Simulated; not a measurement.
## (B,Tl) mixing in the structure of BW2

All numbers below come from an electronic-structure code, DFT PBE, scalar-relativistic, plane waves, PAW. Run with 420 eV cutoff, 8×6×6 k-mesh, Gaussian smearing of 0.10 eV, no spin polarisation.

Reference structure (relaxed):

```
B W
1.0
     0.00000    0.00000    4.79735
     5.57653    0.00000    0.00000
     0.00000    5.57653    0.00000
B W
4 8
Direct
  0.75000 0.50000 0.50000
  0.25000 0.00000 0.00000
  0.25000 0.50000 0.50000
  0.75000 0.00000 0.00000
  0.00000 0.17026 0.67026
  0.50000 0.67026 0.17026
  0.00000 0.32974 0.17026
  0.50000 0.82974 0.67026
  0.50000 0.32974 0.82974
  0.00000 0.82974 0.32974
  0.50000 0.17026 0.32974
  0.00000 0.67026 0.82974
```

Tl takes some of the 4 B sites (atoms counted from 1 in the order above); cell and atoms are relaxed within the symmetry of each ordered start. The mixing energy is per mixed site over the two end members in this structure and cell, which needn't be the stable phases, so a gain doesn't show that the mixture is stable. These are small ordered cells, not random alloys.

Spin–orbit coupling is left out, which can shift energies with elements as heavy as these.

End members: BW2 at 12.43 Å³/atom and TlW2 at 19.36 Å³/atom.

Task: Do B and Tl mix with a gain or a cost in energy here?

Result: It depends on the fraction and the order: 538.7 meV/site at x = 0.250 (sites 2), -151.6 meV/site at x = 0.500 (sites 1 4), 146.7 meV/site at x = 0.500 (sites 2 4), 395.3 meV/site at x = 0.750 (sites 2 3 4).

Task: How well does Vegard's rule hold for the volume?

Result: The excess over the straight line is -1.37 % at x = 0.250, +5.68 % at x = 0.500, -2.13 % at x = 0.500, +5.06 % at x = 0.750.

Timing: 6 of the runs behind this (PBE cell relaxation; inputs of 12 atoms) needed 27 s to 2.9 min of wall time each (median 1.7 min), on 2 threads (processor not recorded). The program was a development build.
